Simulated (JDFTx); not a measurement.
An input for JDFTx (a modified build) (YSi(110), linear PCM (GLSSA13), water, 1 M NaCl; bohr, hartree) and the course of its log:

```
lattice \
  7.2445485577 0.0000000000 0.0000000000 \
  0.0000000000 10.7750873101 0.0000000000 \
  0.0000000000 0.0000000000 47.4321257281
coords-type Lattice
ion Si 0.7500000000 0.2939663112 -0.0910797950 0
ion Si 0.2500000000 0.0345682402 -0.0671767290 0
ion Si 0.7500000000 0.5765532352 0.0671767290 0
ion Si 0.2500000000 0.3171551642 0.0910797950 0
ion Y 0.2500000000 0.2701141067 -0.1769496976 0
ion Y 0.7500000000 0.7814540132 -0.1360009090 0
ion Y 0.2500000000 0.5470805387 -0.0222556150 0
ion Y 0.7500000000 0.0640409367 0.0222556150 0
ion Y 0.2500000000 0.8296674622 0.1360009090 0
ion Y 0.7500000000 0.3410073687 0.1769496976 0
ion-species pseudo/si_pbe_v1.upf
ion-species pseudo/y_pbe_v1.4.upf
elec-cutoff 20 100
elec-ex-corr gga-PBE
coulomb-interaction Slab 001
coulomb-truncation-embed 0 0 0
kpoint-folding 6 4 1
elec-smearing Fermi 0.01
elec-n-bands 57
electronic-scf nIterations 100 energyDiffThreshold 1e-08
fluid LinearPCM
pcm-variant GLSSA13
fluid-solvent H2O
fluid-cation Na+ 1
fluid-anion Cl- 1
fluid-minimize nIterations 400 knormThreshold 1e-12
wavefunction read vac.wfns
elec-initial-eigenvals vac.eigenvals
dump-name f0.$VAR
dump End State Ecomponents EigStats BandEigs Forces ElecDensity IonicPositions Fillings Kpoints Dtot FluidDebug BoundCharge FluidDensity
```

```
[one cycle in 5 is shown, and the last three; fluid-solver lines are left out]
	FillingsUpdate:  mu: -0.105654259  nElectrons: 82.000000
SCF: Cycle:  0   F: -247.233344155985691   dF: -8.501e-03   |Residual|: 1.996e-02   |deigs|: 1.455e-03
	FillingsUpdate:  mu: -0.075074581  nElectrons: 82.000000
SCF: Cycle:  5   F: -247.247436593416580   dF: -6.514e-05   |Residual|: 6.427e-03   |deigs|: 3.771e-03
	FillingsUpdate:  mu: -0.045568879  nElectrons: 82.000000
SCF: Cycle: 10   F: -247.247051930762467   dF: +1.893e-03   |Residual|: 6.445e-03   |deigs|: 2.319e-03
	FillingsUpdate:  mu: -0.056142664  nElectrons: 82.000000
SCF: Cycle: 15   F: -247.252215188243952   dF: +2.479e-05   |Residual|: 3.220e-03   |deigs|: 2.109e-04
	FillingsUpdate:  mu: -0.055570400  nElectrons: 82.000000
SCF: Cycle: 20   F: -247.252283088277181   dF: -7.222e-05   |Residual|: 1.221e-03   |deigs|: 1.611e-03
	FillingsUpdate:  mu: -0.057875266  nElectrons: 82.000000
SCF: Cycle: 25   F: -247.252712038062555   dF: -1.117e-04   |Residual|: 8.462e-04   |deigs|: 6.274e-04
	FillingsUpdate:  mu: -0.056792850  nElectrons: 82.000000
SCF: Cycle: 30   F: -247.252841832898184   dF: -9.358e-05   |Residual|: 1.005e-03   |deigs|: 6.639e-04
	FillingsUpdate:  mu: -0.057188266  nElectrons: 82.000000
SCF: Cycle: 35   F: -247.252957820362298   dF: -2.454e-04   |Residual|: 1.000e-03   |deigs|: 1.242e-03
	FillingsUpdate:  mu: -0.057884985  nElectrons: 82.000000
SCF: Cycle: 40   F: -247.252799587038737   dF: -4.156e-05   |Residual|: 9.597e-04   |deigs|: 4.658e-04
	FillingsUpdate:  mu: -0.057295143  nElectrons: 82.000000
SCF: Cycle: 45   F: -247.252766409163371   dF: -8.454e-05   |Residual|: 8.191e-04   |deigs|: 6.114e-04
	FillingsUpdate:  mu: -0.057570084  nElectrons: 82.000000
SCF: Cycle: 50   F: -247.252798505012237   dF: +8.689e-05   |Residual|: 1.086e-03   |deigs|: 4.379e-04
	FillingsUpdate:  mu: -0.057627386  nElectrons: 82.000000
SCF: Cycle: 55   F: -247.253095352508637   dF: -1.795e-04   |Residual|: 1.260e-03   |deigs|: 4.522e-04
	FillingsUpdate:  mu: -0.057679765  nElectrons: 82.000000
SCF: Cycle: 60   F: -247.252921323769243   dF: +2.402e-05   |Residual|: 1.196e-03   |deigs|: 9.162e-05
	FillingsUpdate:  mu: -0.058232840  nElectrons: 82.000000
SCF: Cycle: 65   F: -247.252992033375818   dF: -9.598e-05   |Residual|: 1.378e-03   |deigs|: 3.310e-04
	FillingsUpdate:  mu: -0.055276825  nElectrons: 82.000000
SCF: Cycle: 70   F: -247.252427851274405   dF: +5.733e-04   |Residual|: 1.378e-03   |deigs|: 4.646e-03
	FillingsUpdate:  mu: -0.053640608  nElectrons: 82.000000
SCF: Cycle: 75   F: -247.252525582375085   dF: +2.558e-04   |Residual|: 1.246e-03   |deigs|: 2.126e-03
	FillingsUpdate:  mu: -0.057548793  nElectrons: 82.000000
SCF: Cycle: 80   F: -247.253066102433138   dF: +6.012e-05   |Residual|: 1.383e-03   |deigs|: 2.206e-04
	FillingsUpdate:  mu: -0.056629017  nElectrons: 82.000000
SCF: Cycle: 85   F: -247.252994194056782   dF: +5.631e-04   |Residual|: 1.664e-03   |deigs|: 3.138e-03
	FillingsUpdate:  mu: -0.056216894  nElectrons: 82.000000
SCF: Cycle: 90   F: -247.252959620012859   dF: -4.432e-05   |Residual|: 1.224e-03   |deigs|: 1.285e-04
	FillingsUpdate:  mu: -0.055168966  nElectrons: 82.000000
SCF: Cycle: 95   F: -247.252810225176233   dF: +3.985e-04   |Residual|: 1.171e-03   |deigs|: 2.328e-03
	FillingsUpdate:  mu: -0.050248777  nElectrons: 82.000000
SCF: Cycle: 97   F: -247.251288235579125   dF: +1.313e-03   |Residual|: 3.456e-03   |deigs|: 4.929e-03
	FillingsUpdate:  mu: -0.055207894  nElectrons: 82.000000
SCF: Cycle: 98   F: -247.252669341747293   dF: -1.381e-03   |Residual|: 8.694e-04   |deigs|: 5.765e-03
	FillingsUpdate:  mu: -0.058221654  nElectrons: 82.000000
SCF: Cycle: 99   F: -247.253235897666485   dF: -5.666e-04   |Residual|: 1.474e-03   |deigs|: 3.774e-03
SCF: None of the convergence criteria satisfied after 100 iterations.
IonicMinimize: Iter:   0  F: -247.253235897666485  |grad|_K:  0.000e+00
IonicMinimize: Converged (|grad|_K<1.000000e-04).
```

This run gave no converged result. The electronic loop ended without meeting its threshold, so the last energy, levels and forces aren't results.
